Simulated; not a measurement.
AlB2 (space group P6/mmm)

```
CELL_PARAMETERS angstrom
      3.00790     0.00000     0.00000
     -1.50395     2.60492     0.00000
      0.00000     0.00000     3.28978
ATOMIC_POSITIONS crystal
  Al 0.00000 0.00000 0.00000
  B  0.66667 0.33333 0.50000
  B  0.33333 0.66667 0.50000
```

The volume is varied about the relaxed value V₀ at fixed cell shape. Symmetry pins the atoms to their sites.

All values below come from PBE (plane waves to 420 eV, PAW, scalar-relativistic). k mesh 18×18×14 (Γ-centred), Fermi-Dirac smearing 0.05 eV. The energy includes the smearing's −TS. With the shape held, the modulus is that of even scaling; a crystal free to change shape is softer. AlB2 was relaxed with its symmetry unable to fall. ΔE is measured from the relaxed starting cell. The last digit holds for this mesh only.

```
V (Å³/atom)  ΔE (meV/atom)
-----------  -------------
8.077                 20.2
8.206                 11.1
8.334                  4.8
8.463                  1.2
8.592                  0.0
8.721                  1.1
8.850                  4.4
8.979                  9.6
9.108                 16.7
```

Problem. What is the fitted pressure derivative B₀′?

Solution. 3.8.

Problem. What bulk modulus at fixed cell shape B₀ follows from a third-order Birch-Murnaghan fit?

Solution. 190 GPa.

(Under strain, the slope of the energy per volume gives the stress and its curvature an elastic modulus.)
